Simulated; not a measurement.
# ScIr, one cell by several methods

```xyz
2
Lattice="3.2060 0.0000 0.0000 0.0000 3.2060 0.0000 0.0000 0.0000 3.2381" Properties=species:S:1:pos:R:3 pbc="T T T"
Sc    1.6030    1.6030    1.6190
Ir    0.0000    0.0000    0.0000
```

Atoms are numbered in the order listed.

The geometry is COD entry 1537629, unchecked; take it as a test cell. The listed cell was then made from it by scaling, straining or moving an atom.

No spin–orbit coupling, which matters for the heavy atoms here.

Levels of theory: DFT, PBEsol, PAW with the program's default frozen-core files, scalar-relativistic; DFT, PBEsol, all-electron PAW with datasets made for the crystal, scalar-relativistic; DFT, PBEsol, all-electron LAPW, scalar-relativistic.

For PAW: a Γ-centred 11×11×11 k mesh, Fermi–Dirac smearing of 0.05 eV, cutoff 420 eV, no spin polarisation; the PAW files were made with PBE, and the program remakes their frozen cores for this functional. The crystal-made all-electron datasets (AE datasets) take a cutoff of 260 eV at this cell. LAPW targets a basis error of 0.25 meV/atom. The runs share mesh, smearing and spin set-up. Plane-wave (PAW) pressures include the program's estimate of the Pulay term.

Stress and pressure are positive in compression.

Spin–orbit coupling is left out, which moves gradients at and beside heavy atoms by some per cent and at worst by a factor of two.

In a metal, gradients converge slowly with the k mesh: the values move by tens of per cent from one mesh to another, at times in sign, so only the comparison on one mesh counts.

| quantity | PAW | AE datasets | LAPW |
| --- | --- | --- | --- |
| pressure (GPa) | -4.44 | -4.43 | -4.43 |
| stress xx (GPa) | -3.91 | -3.90 | -3.90 |
| stress zz (GPa) | -5.49 | -5.49 | -5.49 |
| field gradient Vzz at Ir2 (10²¹ V/m²) | 3.48 | 3.44 | – |

PAW's pressure differs from the LAPW value by about 0.01 GPa or less. Datasets made for the crystal and LAPW share parts of one code, so their agreement isn't an independent check.

Time and hardware: 3 timed runs behind this (inputs of 2 atoms) needed 5 to 46 s of wall time each, on one thread of Arm Neoverse V2. Launch command: `dft run input.yaml --threads 1 --pin off --max-ram 3072MiB --backend cpu --events-out ev --progress --plain --runs-dir out`. The hosts were shared with other jobs. The program was a development build.
